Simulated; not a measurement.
**HgPd: stiffness from a series of strains**

```xyz
2
Lattice="3.0300 0.0000 0.0000 0.0000 3.0300 0.0000 0.0000 0.0000 3.6920" Properties=species:S:1:pos:R:3 pbc="T T T"
Hg    0.0000    0.0000    0.0000
Pd    1.5150    1.5150    1.8460
```

Atom numbers follow the list: Hg1, Pd2.

The cell is COD entry 1537801, as deposited and not checked against the literature; nothing was relaxed.

Spin polarisation is left out, and whether a magnetic state lies lower isn't shown here.

No spin–orbit coupling, which matters for the heavy atoms here.

Method: DFT, PBEsol, all-electron LAPW, scalar-relativistic.

Sampling and basis: a Γ-centred 11×11×9 k mesh, Fermi–Dirac smearing of 0.05 eV, basis error target 0.5 meV/atom, no spin polarisation.

The strain is applied along the Cartesian axes of the cell as listed (the other components stay zero). Fractional coordinates are held (clamped ions).

σ is the change of stress from the unstrained cell, whose pressure is 0.03 GPa (positive in compression); in σ tension is positive, so slopes are stress–strain coefficients at that pressure. In a metal the k mesh adds noise.

Only quantities that a quadratic follows smoothly over the whole series are listed; rougher ones are left out.

```tsv
εzz	σzz (GPa)	σxx (GPa)
-0.0200	-3.55	-2.95
-0.0100	-1.73	-1.41
0.0000	0.00	0.00
0.0200	3.30	2.46
```

Question: Fit the series and read off the stiffness at zero strain.

Answer: Least-squares fits y = p0 + p1 x + p2 x² to the rows give σzz (GPa): p1 = 171, p2 = -320; σxx (GPa): p1 = 135, p2 = -620. So C33 = 171 GPa and C13 = 135 GPa, for these axes.

Question: One run, at εzz = 0.0100, is withheld. Predict its row.

Answer: The fits give 1.68, 1.29; the run gave 1.67, 1.29.

Time and hardware: 5 timed runs behind this (inputs of 2 atoms) took 51 to 67 s of wall time each (median 59 s), on one thread of Arm Neoverse V2 or Intel Xeon Platinum 8488C (Sapphire Rapids). Launch command: `dft run input.yaml --threads 1 --pin off --max-ram 3072MiB --backend cpu --events-out ev --progress --plain --runs-dir out`. The hosts were shared, so the times are rough. The program was a development build.
